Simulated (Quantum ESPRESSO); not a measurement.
InGaP2: field gradients at the nuclei

```
CELL_PARAMETERS angstrom
      2.02737     1.17050     6.63434
     -2.02737     1.17050     6.63434
      0.00000    -2.34101     6.63434
ATOMIC_POSITIONS crystal
  In 0.50024 0.50024 0.50024
  Ga 0.00022 0.00022 0.00022
  P  0.11958 0.11958 0.11958
  P  0.62995 0.62995 0.62995
```
The cell comes from the Materials Project (a computed structure). It is InGaP2 in R3m; whether this form has been observed was not checked. Stability against distortions was not tested.

Convention: |Vzz| is the largest principal value, η_Q = (Vxx − Vyy)/Vzz, |C_Q| = |eQVzz/h|. Cores are frozen. Against all-electron runs on small test molecules, this scheme's |Vzz| missed by −17 % on In, −8 % on Ga. P had no test against all-electron runs. Spin–orbit coupling is left out, a limit on In.

Quadrupole moments taken as inputs (sizes, barn, from the tables of PySCF and pymatgen): ¹¹⁵In 0.77, ⁶⁹Ga 0.171.

What do the calculations give at each independent site (field gradients by a PBE PAW density (pw.x of a modified build of Quantum ESPRESSO, JTH datasets) with the all-electron reconstruction of Petrilli and co-workers, 20 Ha, k-mesh 7×7×7 through Γ)?


```json
[
 {"site": "In (atom 1)", "site symmetry": "3m", "Vzz (10²¹ V/m²)": "1.25", "η_Q": "0.00", "∣C_Q∣ (MHz)": "23.3 (¹¹⁵In)"},
 {"site": "Ga (atom 2)", "site symmetry": "3m", "Vzz (10²¹ V/m²)": "-1.36", "η_Q": "0.00", "∣C_Q∣ (MHz)": "5.63 (⁶⁹Ga)"},
 {"site": "P1 (atom 3)", "site symmetry": "3m", "Vzz (10²¹ V/m²)": "1.36", "η_Q": "0.00", "∣C_Q∣ (MHz)": "–"},
 {"site": "P2 (atom 4)", "site symmetry": "3m", "Vzz (10²¹ V/m²)": "-0.98", "η_Q": "0.00", "∣C_Q∣ (MHz)": "–"}
]
```
